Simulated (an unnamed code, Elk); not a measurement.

```
Nb Ru
1.0
     3.18400    0.00000    0.00000
     0.00000    3.18400    0.00000
     0.00000    0.00000    3.18400
Nb Ru
1 1
Cartesian
  0.0000 0.0000 0.0000
  1.5920 1.5920 1.5920
```

Atom numbers follow the list: Nb1, Ru2.

The cell is COD entry 1523398, as deposited and not checked against the literature; nothing was relaxed.

Spin polarisation is left out, and whether a magnetic state lies lower isn't shown here.

Sphere radii of the base run: Nb 2.40, Ru 2.40 bohr.

Level of theory: Elk 11.2.3 with local patches, DFT, PBE, all-electron APW+lo, Dirac cores, scalar-relativistic bands.

Numerical set-up: a Γ-centred 9×9×9 k mesh, Fermi–Dirac smearing of 0.0544 eV, R·Kmax = 8 on the mean sphere radius, lmax = 10, no spin polarisation; the unnamed code's LAPW agrees with Elk's plain run of this crystal in finding no gap (where the two part, Elk's levels and gaps are left out). One setting is then changed at a time.

```tsv
relativity and nucleus	free energy less the base's (meV/atom)	Nb1 1s below the Fermi level (eV)	charge in the sphere of Nb1 (e)	loops	basis size at Γ
as above (base)	0.0	18797.28	38.630	17	183
speed of light scaled by 2	1584579	18462.78	38.664	18	183
speed of light scaled by 5	2008212	18373.16	38.673	18	183
speed of light scaled by 1.5	1184780	18547.28	38.655	18	183
```

Wall times with 2 atoms in the input: unnamed code, 25 s, on one thread of Arm Neoverse V2 (where recorded). The times give a sense of scale. Some hosts were shared, so the times are rough. The unnamed code was a development build.
